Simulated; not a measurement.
CsCl-type PaIr

The computed numbers are results of PBEsol, scalar-relativistic (collinear spin) in a plane-wave PAW code at 420 eV, 10×10×10 k-mesh, Gaussian smearing of 0.05 eV. The datasets are the program's generated set soft_2.

```
Pa Ir
1.0
     3.41265    0.00000    0.00000
     0.00000    3.41265    0.00000
     0.00000    0.00000    3.41265
Pa Ir
1 1
Direct
  0.00000 0.00000 0.00000
  0.50000 0.50000 0.50000
```

The start was a prototype's sites filled with these elements, not a measured cell.

Magnetic state: non-magnetic, site spin moments none.

Cell and atoms are those of this level's equilibrium.

The cell has space group Pm-3m (read at 0.01 Å). In it the stress is 0.05, 0.05, 0.05, 0.00, 0.00, 0.00 GPa and the largest force component 0.000 eV/Å. Each change below starts from this cell, without further relaxation. Stress is in GPa, positive in compression, in the order xx, yy, zz, yz, xz, xy; energies are counted from the cell above and are free energies with the smearing's entropy, which match forces and stress in a metal.

What happens when atom 2 (Ir) is moved by 0.08 Å along z?

The energy changes by 17.1 meV per cell, and the force on it along the shift is -0.425 eV/Å (−F/u = 5.31 eV/Å²). Stress: 0.48, 0.48, 0.32, 0.00, 0.00, 0.00.
```tsv
atom	Fx (eV/Å)	Fy	Fz
Pa1	0.000	0.000	0.425
Ir2	0.000	0.000	-0.425
```
In a harmonic crystal the energy would rise by −½F·u = ½ × 5.31 × 0.08² eV = 17.0 meV, which matches.

What stress follows from an engineering strain of -1 % in yz, atoms carried along?

0.08, 0.04, 0.04, -0.07, 0.00, 0.00 GPa; the energy changes by -0.1 meV per cell.
The stress changes with the wrong sign for a stable crystal (a clamped-atom constant of about -6.8 GPa), so the cell is unstable against this strain on this mesh; in a metal a finer mesh can change the sign.

For elements this heavy, spin–orbit coupling would shift levels and gaps; it isn't included here. The starting moments died out; a magnetic state reached from other starts isn't excluded.

Time and hardware: 3 timed runs behind this (inputs of 2 atoms) took 8.2 to 15 s of wall time each, on 4 threads (processor not recorded). The program was a development build.
